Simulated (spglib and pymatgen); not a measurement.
# LuPd3 in Pm-3m

Space group Pm-3m (No. 221); a = 4.044 Å, b = 4.044 Å, c = 4.044 Å, α = 90.00°, β = 90.00°, γ = 90.00°

```
atom  site  symmetry       x       y       z
----  ----  --------  ------  ------  ------
Lu      1a      m-3m  0.0000  0.0000  0.0000
Pd      3c    4/mm.m  0.0000  0.5000  0.5000
```

The cell is strained by +3 % along [110]; perpendicular directions and fractional coordinates are kept.

### Question
Give the symmetry of the changed crystal and its independent sites.

### Answer
Orthorhombic, point group mmm (order 8, from 48), Pearson symbol oS8. Sites in one of the equivalent settings:

Space group Cmmm (No. 65); a = 5.7184 Å, b = 5.8900 Å, c = 4.0435 Å, α = β = γ = 90.00°

```csv
atom,site,symmetry,x,y,z
Lu,2a,mmm,0.0000,0.0000,0.0000
Pd,4f,..2/m,0.2500,0.2500,0.5000
Pd,2b,mmm,0.0000,0.5000,0.0000
```

Coordinates from mp-1158 of the Materials Project (computed, not measured). By spglib and pymatgen, symprec 0.01 Å.
